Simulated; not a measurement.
TiPbO$_{3}$ (cubic perovskite, space group No. 221) at seven volumes, DFT-LDA with PAW potentials, scaled uniformly. One row is withheld.

```csv
V (Å³/atom),P (GPa)
10.663,23.91
11.015,?
11.366,6.72
11.718,0.01
12.069,-5.69
12.421,-10.54
12.772,-14.64
```

### Question
Fit the shown pressures and predict the withheld one.

### Answer
P = (3/2)B₀(x^(7/2) − x^(5/2))[1 + (3/4)(B′ − 4)(x − 1)] with x = (V₀/V)^(2/3). Least squares on the six rows gives V₀ = 11.718 Å³/atom, B₀ = 206 GPa, B′ = 4.41. At V = 11.015, x = 1.0421 and P = 14.61 GPa. The run itself gave 14.62 GPa.

Space group Pm-3m (cubic perovskite). This is a known high-temperature phase of the composition, computed here at zero pressure and temperature. The LDA relaxation kept the symmetry of its start. At this level the phase is dynamically unstable (imaginary phonons). The run is not spin-polarised. Spin–orbit coupling is left out wherever it is not named.

Potentials: the later of the program's two PAW sets.
